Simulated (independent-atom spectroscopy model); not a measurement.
Mn₇PbO₁₂: photoelectron survey

Material: Mn₇PbO₁₂, density 6.002 g/cm³ (from a DFT-relaxed cell). Simulated without chemical shifts from Dirac-Slater cross sections, dipole angular factors and TPP-2M paths; analyser transmission is flat. The TPP-2M gap parameter is set to 0, which shortens the paths if the solid is an insulator. Listed are full shells bound by more than 14 eV, with kinetic energy above 150 eV and area above 1 % of the strongest (a doublet is listed only if both partners pass the cuts on binding and kinetic energy, and then whole if its stronger partner passes 1 %); Auger lines and the 2s levels of N, O and F are left out, and shallow levels are bands in real solids.

Input settings:

```yaml
task: "xps"
elements: ["Mn", "Pb", "O"]
counts: [7, 1, 12]
density: 6.002   # g/cm^3
photon_energy: 1486.7   # eV
source_analyser_angle: 45   # deg
valence_electrons: 125
tpp_gap_parameter: 0.0   # eV
```

Conditions: photon energy 1486.7 eV, 45° between source and analyser.

| binding energy (eV) | assignment | relative intensity |
| --- | --- | --- |
| 18.1 | Pb 5d5/2 | 3.9 |
| 20.7 | Pb 5d3/2 | 2.8 |
| 47.2 | Mn 3p | 23.7 |
| 82.3 | Mn 3s | 10.2 |
| 83.3 | Pb 5p3/2 | 3.1 |
| 106.4 | Pb 5p1/2 | 1.2 |
| 136.9 | Pb 4f7/2 | 30.6 |
| 141.7 | Pb 4f5/2 | 24.0 |
| 147.0 | Pb 5s | 1.2 |
| 412.2 | Pb 4d5/2 | 26.1 |
| 434.3 | Pb 4d3/2 | 17.9 |
| 532.0 | O 1s | 56.3 |
| 638.7 | Mn 2p3/2 | 100.0 |
| 643.5 | Pb 4p3/2 | 10.6 |
| 649.9 | Mn 2p1/2 | 51.4 |
| 761.9 | Pb 4p1/2 | 3.1 |
| 769.1 | Mn 2s | 39.0 |
| 891.8 | Pb 4s | 2.4 |

**Question.** How do the shares of the listed intensity compare with the atomic fractions?

**Answer.** Mn: 55.0 % of the intensity, 35.0 % of the atoms; Pb: 31.2 % of the intensity, 5.0 % of the atoms; O: 13.8 % of the intensity, 60.0 % of the atoms. Subshell cross sections and mean free paths differ from peak to peak.
